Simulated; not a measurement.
Ta2F2N:
```yaml
crystal:
  lattice:
    - [2.87016, 0.00000, 0.00000]
    - [-1.43508, 2.48563, 0.00000]
    - [0.00000, 0.00000, 38.00000]
  atoms:
    - { symbol: F, position: [0.33333, 0.66667, 0.42103] }
    - { symbol: Ta, position: [0.66667, 0.33333, 0.46134] }
    - { symbol: N, position: [0.00000, 0.00000, 0.50000] }
    - { symbol: Ta, position: [0.33333, 0.66667, 0.53866] }
    - { symbol: F, position: [0.66667, 0.33333, 0.57897] }
```
The layer is periodic in x and y and isolated along z.

Relaxed with PBE. Special points in fractions of this cell's reciprocal vectors: Γ (0.000, 0.000, 0.000); M (0.500, 0.000, 0.000); K (0.333, 0.333, 0.000).

**Question.** List the band energies nearest the Fermi level at these points for DFT-PBE with PAW potentials.

**Answer.** In eV from the Fermi level; about four levels below and three above (degenerate sets whole), none deeper than 8.9 eV; points with the same levels are listed once.

```
k                    below           above
-  -----------------------  --------------
Γ  -3.45 -0.40 -0.40 -0.39  1.04 1.04 1.84
M  -5.92 -4.48 -4.17 -1.83  2.72 2.81 3.20
K  -6.61 -6.61 -6.29 -0.58  0.19 0.37 0.37
```

Space group P-3m1 (M2XT2 MXene (fcc sites)-type). The layer was typed in or built on a layer type; whether it exists free-standing was not checked. The cell was relaxed with PBE under the symmetry of its start; its stability against distortions is not shown here. The workflow began spin-polarised and lost its moments. Spin–orbit coupling is left out wherever it is not named.

Potentials: the later of the program's two PAW sets.
